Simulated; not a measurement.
AgI (rock salt, Fm-3m) is relaxed with PBEsol in a plane-wave PAW code. What lattice parameters of the conventional cell result?

a = 5.985 Å.

Is it a metal or does it have a gap at this level?

A gap of 0.38 eV, indirect.

This is a known high-pressure phase of the composition, computed here at zero pressure and temperature. The cell was relaxed with PBEsol under the symmetry of its start; whether a distortion lowers the energy is not shown. The run is not spin-polarised. Scalar-relativistic: spin–orbit coupling is off unless named, which matters more the heavier the elements.

Potentials: the earlier of the program's two PAW sets. The files were generated under PBE; for other functionals the program regenerates the frozen cores, and for LDA and PBEsol the local potential too.
